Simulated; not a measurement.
Fe (bcc (W type)), relaxed and computed with several functionals (plane waves, PAW). Much of their spread follows the volume that each gives.

```csv
functional,V (Å³/atom),B₀ by P(V) fit (GPa)
PBE+D3(BJ),11.03,209
r²SCAN+D4,11.70,178
PBEsol,10.81,224
PBE,11.35,?
```

Q: Fit a straight line to ln B₀ against ln V and predict the withheld value.

A: Least squares on the 3 shown rows: ln B₀ = -2.86 × ln V + (12.215), with a scatter under 1 %. For PBE this gives 194. The run itself gave 192, about 1 % lower.

Spin orders computed, not proven ground states: Fe, bcc (W type) with PBE+D3(BJ) ferromagnetic; Fe, bcc (W type) with r²SCAN+D4 ferromagnetic; Fe, bcc (W type) with PBEsol ferromagnetic; Fe, bcc (W type) with PBE ferromagnetic. All cells were relaxed under the symmetry of their starts (and spin orders); stability against distortions was not tested throughout.

Potentials: the earlier of the program's two PAW sets. The files were generated under PBE; for other functionals the program regenerates the frozen cores, and for LDA and PBEsol the local potential too.

The program is a plane-wave DFT code.
